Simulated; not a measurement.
Relaxed TaS2 (CdI2 type):

```
CELL_PARAMETERS angstrom
      3.32882     0.00000     0.00000
     -1.66441     2.88285     0.00000
      0.00000     0.00000     5.78549
ATOMIC_POSITIONS crystal
  Ta 0.00000 0.00000 0.00000
  S  0.33333 0.66667 0.26700
  S  0.66667 0.33333 0.73300
```

In this cell atom 3 (S, nearest neighbour Ta at 2.466 Å; its periodic images, 3.3 Å or more away, move with it) is moved by s towards the nearest neighbour, unit vector (-0.675, -0.390, 0.626); all other atoms and the cell stay fixed.

All values below come from PBE-D3(BJ) (plane waves to 420 eV, PAW, scalar-relativistic). k mesh 13×13×7 (Γ-centred), Fermi-Dirac smearing 0.05 eV. Energies are smeared free energies. With partly filled bands, energies and forces of such displacements shift with the k mesh and the smearing. Spin-orbit coupling is left out, though Ta is heavy. TaS2 is run without spin polarisation. TaS2 was relaxed with its symmetry unable to fall. The zero of ΔE is the undisplaced structure. The last digit holds for this mesh only.

```json
[
 {"s (Å)": "-0.250", "ΔE (meV/cell)": "withheld"},
 {"s (Å)": "-0.200", "ΔE (meV/cell)": "155.9"},
 {"s (Å)": "-0.150", "ΔE (meV/cell)": "91.9"},
 {"s (Å)": "-0.100", "ΔE (meV/cell)": "42.8"},
 {"s (Å)": "-0.050", "ΔE (meV/cell)": "11.2"},
 {"s (Å)": "0.000", "ΔE (meV/cell)": "0.0"},
 {"s (Å)": "0.050", "ΔE (meV/cell)": "12.8"},
 {"s (Å)": "0.100", "ΔE (meV/cell)": "53.9"},
 {"s (Å)": "0.150", "ΔE (meV/cell)": "128.6"},
 {"s (Å)": "0.200", "ΔE (meV/cell)": "243.3"},
 {"s (Å)": "0.250", "ΔE (meV/cell)": "405.2"}
]
```

Question: Fit a polynomial form (powers 2, 3, 4) to the given rows and predict ΔE at s = -0.250.

Answer: Least squares on the 10 given rows: ΔE = (4774)·s² + (5467)·s³ + (5458)·s⁴, in meV/cell with s in Å; root-mean-square residual 0.10 meV/cell. At -0.250 the fit gives 234.3 meV/cell; the calculation gives 232.8 meV/cell, so the extrapolation is off by 1.5 (+0.6 %). The quadratic term alone would give 298.4 meV/cell.

(A displaced cell: forces are minus the slopes of the energy, force constants its curvatures, and phonons follow from these.)
